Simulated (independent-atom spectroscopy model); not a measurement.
## ScAlNi: electron backscattering and penetration

Material: ScAlNi, density 4.644 g/cm³ (from a DFT-relaxed cell). Monte Carlo simulation with 6000 electron tracks, free-atom Dirac elastic cross sections and the Joy-Luo stopping power; no straggling, secondaries or channelling.

Beam tilt 60° from the normal.

```
beam (keV)  backscatter coefficient  mean exit energy / beam energy  depth holding 99 % of tracks (nm)  median deposition depth (nm)  radius holding 90 % of exits (nm)
        15                     0.46                            0.75                               1100                           280                                700
        20                     0.45                            0.76                               1700                           480                               1100
        25                     0.46                            0.76                               2500                           670                               1700
```

Run: 1.6 s of CPU time on 1 thread of Intel(R) Xeon(R) Processor @ 2.60GHz (shared host), peak memory 0.87 GiB.
